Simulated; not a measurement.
Input file of a DFT run on ThAs2 with the program:

```yaml
crystal:
  lattice:
    - [0.0, 3.5663354028, 3.5663354028]
    - [3.5663354028, 0.0, 3.5663354028]
    - [3.5663354028, 3.5663354028, 0.0]
  atoms:
    - { symbol: Th, position: [0.0, 0.0, 0.0] }
    - { symbol: As, position: [0.25, 0.25, 0.25] }
    - { symbol: As, position: [0.75, 0.75, 0.75] }
basis:
  ecutwfc: 420
  ecutrho_ratio: 4
kpoints:
  mp_grid: { grid: [8, 8, 8] }
hamiltonian:
  xc: pbesol
scf:
  occupations: { method: gaussian, width: 0.05 }
output:
  forces: true
  stress: true
  eigenvalues: true
```

The start was a prototype's sites filled with these elements. The Crystallography Open Database lists the compound in space group P4/nmm, so this is a trial structure.

Task: Before reading the output: what should come out?

Result: Pressure -7.2 GPa, gap on the mesh zero (metallic) (PBEsol, scalar-relativistic).

The output:

```
Pseudopotentials: kind: paw
Pseudopotential: Th, paw, valence charge 12, recommended cutoff 420 eV (normal), Th.paw
Pseudopotential: As, paw, valence charge 15, recommended cutoff 420 eV (normal), As.paw
Crystal: 3 atoms, lattice volume = 90.719 Å³
Basis set: ecut = 420 eV, 1807 PW (Γ), exchange–correlation on 72×72×72 points (8 copies of the dense FFT grid, shifted against one another)
Bands: 26, of which v1, the nominal top of the filled ones, is band 21 counted from 1 (20 counted from 0)
Symmetry: 48 space group operations
Space group: Fm-3m (ITA 225), of the structure as read, at distance tolerance 4.5e-5 Å
k-points: 29 of 512
Initial density: superposition of atomic densities (neutral atoms: chi_scale 0, normalization atom), corrected by the library's trained network
Initial wavefunctions: pseudopotential atomic-orbital guess
Functional: x = pbesol(κ = 0.804, μ = 0.12346), c = pbesol(β = 0.046)
```

SCF trace (energy estimate counted from the last row):
```
iteration   ΔE (eV)  density residual (eV)
        1   3.8e-03                9.33e-3
        2  -2.5e-04                1.16e-3
        3  -3.3e-04                2.36e-4
        4  -3.0e-06                5.64e-5
        5     0.000                5.89e-6
        6     0.000                1.19e-6
        7     0.000                2.09e-8
```

```
SCF 1 converged in 7 iterations: F = -22683.548609 eV  dr2 = 2.09e-8
SCF converged after 7 iterations
Free energy (F): -22683.548609 eV
E sigma→0 (E₀):  -22683.544856 eV
Entropy (-TS):   -0.007505 eV (-2.502 meV/atom)
Fermi energy:    9.242823 eV
--- Forces (eV/Å), atoms counted from 1 ---
  atom   1  Th     0.00000000     0.00000000     0.00000000
  atom   2  As     0.00000000     0.00000000     0.00000000
  atom   3  As     0.00000000     0.00000000     0.00000000
--- Stress (GPa, compression-positive) ---
       -7.196781       0.000000       0.000000
        0.000000      -7.196781       0.000000
        0.000000       0.000000      -7.196781
  P = ⅓ Tr σ = -7.1968 GPa (-71.968 kbar)
```

For elements this heavy, spin–orbit coupling would shift levels and gaps; it isn't included here.

Of two timed runs behind this (PBEsol single point; inputs of 3 atoms), the shorter took 4.7 s of wall time and the longer 15 s, on 4 threads (processor not recorded). The program was a development build.
